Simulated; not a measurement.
Question: Each is relaxed and computed with plane-wave PAW LDA. Which alone has a direct gap?
A. GaAs, zinc blende
B. SiC, zinc blende
C. AlAs, zinc blende
D. BeTe, zinc blende

Answer: A, GaAs, zinc blende. GaAs: gap 0.49 eV (direct); AlAs: gap 1.32 eV (indirect); BeTe: gap 1.79 eV (indirect); SiC: gap 1.30 eV (indirect). All cells were relaxed under the symmetry of their starts (and spin orders); stability against distortions was not tested throughout. Scalar-relativistic: spin–orbit coupling is off unless named, which matters more the heavier the elements.

Potentials: the earlier of the program's two PAW sets. The files were generated under PBE; for other functionals the program regenerates the frozen cores, and for LDA and PBEsol the local potential too.
